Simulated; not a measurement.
Data:

AlAg:
```xyz
4
Lattice="1.4092 -5.2310 0.0000 1.4092 5.2310 0.0000 0.0000 0.0000 4.4874" Properties=species:S:1:pos:R:3 pbc="T T T"
Ag     1.4092    -1.6998     1.1218
Al     1.4092    -4.4227     1.1218
Ag     1.4092     1.6998     3.3655
Al     1.4092     4.4227     3.3655
```

This is the PBEsol-relaxed structure.

Question: All from PBEsol in a plane-wave PAW code, unless another level is named. Predict the density of states at the Fermi level.

Answer: 0.40 states/eV per atom (mean over ±0.08 eV).

Question: Predict the formation energy from the elements (no fitted shifts).

Answer: 1.8 kJ/mol of atoms.

Space group Cmcm. The start of the workflow was typed in or built on a structure type; neither database checked (COD, Materials Project) lists it. Whether it is the stable phase at ambient conditions was not checked. The cell was relaxed with PBEsol under the symmetry of its start; its stability against distortions is not shown here. The run is not spin-polarised. The references are the lowest solids computed at this level, not always the standard phases. Scalar-relativistic: spin–orbit coupling is off unless named, which matters more the heavier the elements.

Potentials: the earlier of the program's two PAW sets. The files were generated under PBE; for other functionals the program regenerates the frozen cores, and for LDA and PBEsol the local potential too.
